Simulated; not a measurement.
C (P6_3/mmc), relaxed with PBE (plane waves, PAW): a = 2.518 Å, b = 2.518 Å, c = 8.305 Å, α = 90.00°, β = 90.00°, γ = 120.00°.

- gap (eV) = 4.54
- B₀ by P(V) fit (GPa) = 433
- electron conductivity mass (mₑ) = 0.51

The same phase is relaxed and computed with r²SCAN in the same code. What are the cell and these values now?

a = b = 2.510 Å, c = 8.280 Å, α = β = 90.00°, γ = 120.00°.

- gap (eV) = 4.80
- B₀ by P(V) fit (GPa) = 451
- electron conductivity mass (mₑ) = 0.49

Not the usual ambient phase: C, P6_3/mmc (C on 4e, C on 4f). All cells were relaxed under the symmetry of their starts (and spin orders); stability against distortions was not tested throughout.

Potentials: the later of the program's two PAW sets.

The program is a plane-wave DFT code.
